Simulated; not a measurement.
Theory: DFT PBE, scalar-relativistic, plane waves, PAW. Cutoff 420 eV, Γ-centred meshes of about 0.25 Å⁻¹ or finer for metals and 0.3 Å⁻¹ for insulators (2π included), Gaussian smearing. No spin polarisation.

A search for Tl2Te2S relaxed 26 candidates briefly (structure types from databases with the species swapped and random cells on Wyckoff sites, of up to 10 atoms) and refined the best few, then tested the leader with random kicks.

The zero of energy is the elements' standard structures at the same level; no fitted shifts are applied.

Question: What is the best cell found for Tl2Te2S?

Answer: Space group P1 (No. 1), triclinic, a = 4.823 Å, b = 5.978 Å, c = 7.646 Å, α = 75.4°, β = 75.3°, γ = 73.0°. Tl on its first site has 1 S at 2.95 Å, 1 Te at 3.21 Å and 3 Te at 3.43–3.56 Å; around Tl on its second site lie 1 S at 3.18 Å, 2 S at 3.45–3.52 Å and 3 Te at 3.54–3.66 Å; Te on its first site is surrounded by 1 Te at 2.85 Å, 1 Tl at 3.21 Å, 1 Te at 3.32 Å and 3 Tl at 3.54–3.66 Å; Te on its second site is surrounded by 1 S at 2.42 Å, 1 Te at 2.85 Å, 1 Te at 3.32 Å and 3 Tl at 3.43–3.64 Å; S has 1 Te at 2.42 Å, 1 Tl at 2.95 Å, 1 Tl at 3.18 Å and 2 Tl at 3.45–3.52 Å. It came from a random cell (Cm), after a further fall when its atoms were moved at random. Its energy over the elements is −0.115 eV/atom, and it has a gap of 0.22 eV on the mesh. Its phonons weren't computed. 7 other screened cells within 0.15 eV/atom of the leader went unrefined. 2 candidates of the short list didn't finish refining.

```cif
data_structure
_symmetry_space_group_name_H-M 'P1'
_symmetry_Int_Tables_number 1
_cell_length_a 4.8234
_cell_length_b 5.9783
_cell_length_c 7.6460
_cell_angle_alpha 75.414
_cell_angle_beta 75.317
_cell_angle_gamma 73.023
_cell_volume 200.18
loop_
_atom_site_label
_atom_site_type_symbol
_atom_site_symmetry_multiplicity
_atom_site_Wyckoff_symbol
_atom_site_fract_x
_atom_site_fract_y
_atom_site_fract_z
_atom_site_occupancy
Tl1 Tl 1 a 0.72901 0.13701 0.95414 1
Tl2 Tl 1 a 0.92839 0.39927 0.39576 1
Te1 Te 1 a 0.23743 0.49713 0.73492 1
Te2 Te 1 a 0.39527 0.93665 0.67999 1
S1 S 1 a 0.63437 0.00571 0.35919 1
```

It is the lowest that this search found, not a proven ground state; larger cells weren't tried, and a mixture of other phases may lie lower. These runs have no spin–orbit coupling, which can matter for Te and Tl. Kohn–Sham gaps at this level usually fall short of measured ones. The missing spin–orbit coupling can work the other way here. The reference forms of S and Te are held partly by dispersion forces, which this level lacks. Small gaps are read on the mesh alone, and bands can cross between its points. The runs of the search kept here took about 330 CPU minutes on Arm Neoverse V1, a shared host. Some types were kept out of the candidates beforehand, so the set may lack a known form.
